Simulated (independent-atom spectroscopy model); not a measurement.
Ion backscattering of CaPtPb

Material: CaPtPb, density 10.035 g/cm³ (from a DFT-relaxed cell). Calculated for a thin film: kinematic factor at the mean atomic weight, Rutherford cross section in the laboratory frame with L'Ecuyer screening, area = atoms × cross section. Energy loss, isotope splitting and nuclear resonances are left out, resolution is ideal, and atoms about as light as the ion give no peak.

Conditions: 3 MeV ⁷Li ions, scattering angle 170°.

```
energy (keV)  assignment  relative intensity  kinematic factor  cross section (b/sr)
        1486          Ca                 5.7            0.4955                 0.493
        2601          Pt                90.6            0.8669                  7.85
        2623          Pb               100.0            0.8742                  8.67
```
